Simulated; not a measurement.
Be₂Si:
```
CELL_PARAMETERS angstrom
      2.40894     0.00000     0.00000
     -1.20447     2.08620     0.00000
      0.00000     0.00000    34.00000
ATOMIC_POSITIONS crystal
  Be 0.66667 0.33333 0.44070
  Si 0.00000 0.00000 0.50000
  Be 0.33333 0.66667 0.55930
```
Free-standing layer in the xy plane with vacuum along z and no interaction between images.

In-plane strain on the PBE-relaxed layer, atoms relaxed; PBE in a plane-wave PAW code. Strained cells keep their symmetry and size, so buckling under compression is not allowed; words on stability below refer to the unstrained layer.

| strain x / y (%) | ΔE (meV/atom) | tension xx (N/m) | tension yy (N/m) | thickness (Å) | work function (eV) |
|---|---|---|---|---|---|
| -4 / -4 | 41.8 | -10.98 | -10.98 | 4.13 | 4.40 |
| -2 / -2 | 9.9 | -4.98 | -4.98 | 4.07 | 4.52 |
| -1 / 0 | (withheld) | (withheld) | (withheld) | (withheld) | (withheld) |
| 0 / 0 | 0.0 | 0.00 | 0.00 | 4.03 | 4.63 |
| 1 / 0 | (withheld) | (withheld) | (withheld) | (withheld) | (withheld) |
| 2 / 2 | 8.6 | 3.78 | 3.78 | 3.98 | 4.72 |
| 4 / 4 | 31.0 | 6.53 | 6.53 | 3.92 | 4.77 |

Question: Some entries are withheld; supply them.

Answer: 
- -1 / 0, ΔE (meV/atom): 1.0
- -1 / 0, tension xx (N/m): -1.92
- -1 / 0, tension yy (N/m): -0.43
- -1 / 0, thickness (Å): 4.04
- -1 / 0, work function (eV): 4.59
- 1 / 0, ΔE (meV/atom): 0.9
- 1 / 0, tension xx (N/m): 1.66
- 1 / 0, tension yy (N/m): 0.47
- 1 / 0, thickness (Å): 4.02
- 1 / 0, work function (eV): 4.66

Space group P-3m1 (1T M2X-type). The layer was typed in or built on a layer type; whether it exists free-standing was not checked. Symmetry was held in the PBE relaxation; its stability against distortions is not shown here.

Potentials: the later of the program's two PAW sets.
